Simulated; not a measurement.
**Notes on LaAs**

```
As La
1.0
     0.00000    3.12818    3.12818
     3.12818    0.00000    3.12818
     3.12818    3.12818    0.00000
As La
1 1
Direct
  0.50000 0.50000 0.50000
  0.00000 0.00000 0.00000
```

The numbers come from plane-wave PAW DFT: r2SCAN, no spin polarisation, 500 eV, 9×9×9 Γ-centred k points, fermi-dirac occupations (width 0.1 eV). Nothing was relaxed.

(1) Is the cell too large or too small?

(2) What is the band gap?

(3) What do density and ELF say about some of the short contacts?

(4) How is the charge shared?

Origin: a known structure type with other elements, at an estimated volume, so it need not be a known compound. Caveats: the gap is not wide against the smearing; f levels without a U or exact exchange are poorly placed.

Answers

(1) The pressure is -1.8 GPa (compression positive), so with the atoms held at these fractions the cell would first shrink.

(2) The gap is 0.14 eV, indirect (the least direct gap found is 0.49 eV).

(3) As–La at 3.13 Å: least valence density 0.21 e/Å³ and ELF 0.26 there. Both are smooth PAW fields, read partly inside the augmentation spheres.

(4) Bader charges in e: La +1.71, As -1.71. In the mean La gives up most and As takes most.

The run behind this (2 atoms in its input) took 19 s of wall time on one thread (processor not recorded). The program was a development build.
